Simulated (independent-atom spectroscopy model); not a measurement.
## X-ray reflectivity of Zr / Si

Simulated: specular X-ray reflectivity by Parratt recursion with Névot-Croce roughness and Henke factors; no beam divergence or background; θ is the grazing angle of incidence, not 2θ. Photon energy 8047.8 eV; layers from the top.

| layer | density (g/cm³) | thickness (nm) | roughness of its top (nm) |
| --- | --- | --- | --- |
| Zr | 5.72 | 2.95 | 0.47 |
| Si | 2.33 | substrate | 0.33 |

```
θ (°)  log₁₀ R
  0.1    -0.02
 0.15    -0.03
  0.2    -0.06
 0.25    -0.58
  0.3    -0.93
 0.35    -1.16
  0.4    -1.34
 0.45    -1.50
  0.5    -1.64
 0.55    -1.78
  0.6    -1.91
 0.65    -2.04
  0.7    -2.16
 0.75    -2.29
  0.8    -2.41
 0.85    -2.54
  0.9    -2.68
 0.95    -2.81
    1    -2.96
 1.05    -3.11
  1.1    -3.26
 1.15    -3.43
  1.2    -3.61
 1.25    -3.81
  1.3    -4.03
 1.35    -4.28
  1.4    -4.56
 1.45    -4.87
  1.5    -5.19
 1.55    -5.37
  1.6    -5.31
 1.65    -5.15
  1.7    -5.00
 1.75    -4.90
  1.8    -4.82
 1.85    -4.78
  1.9    -4.75
 1.95    -4.74
    2    -4.75
 2.05    -4.77
  2.1    -4.80
 2.15    -4.85
  2.2    -4.90
 2.25    -4.96
  2.3    -5.03
 2.35    -5.11
  2.4    -5.21
 2.45    -5.31
  2.5    -5.42
 2.55    -5.54
  2.6    -5.68
 2.65    -5.83
  2.7    -6.01
 2.75    -6.20
  2.8    -6.42
 2.85    -6.67
  2.9    -6.96
 2.95    -7.26
    3    -7.46
 3.05    -7.43
```

The reflectivity stays below one half from 0.25° on. Away from its ends the grid shows 2 minima deeper than 0.02 in log₁₀ R, and log₁₀ R is -7.4 at 3.05°.
